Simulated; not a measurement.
A geometry of Nb away from equilibrium: step 13 of the relaxation of a generated cell, Nb placed in the AFLOW prototype A_tI8_139_h (as in C). The numbers are results of PBEsol (plane waves to 420 eV, PAW, scalar-relativistic), not measurements. Γ-centred k-mesh 10×10×10 on the run's cell (coarser than for final values), Fermi–Dirac smearing 0.05 eV.

```
Nb
1.0
   -2.71371     2.71371     2.52393
    2.71371    -2.71371     2.52393
    2.71371     2.71371    -2.52393
Nb
4
Direct
  0.25000   0.25000   0.50000
  0.75000   0.25000   0.00000
  0.25000   0.75000   0.00000
  0.75000   0.75000   0.50000
```

### Question
Which atoms carry the largest force, and which way does it point?

### Answer
No atom: all forces are below 0.005 eV/Å; only the cell is out of equilibrium.

### Question
What is the pressure?

### Answer
+7.3 GPa, compression positive.

No spin polarisation in the result.

The run could not lose the symmetry of its start: the end is stationary, and may be a saddle point rather than a minimum.

The end of the path is a generated cell of Nb: the first start was made by placing the elements on the sites of a structure type, and the end was not matched to a known phase here, so it may be hypothetical. Known forms of Nb include space group No. 229.
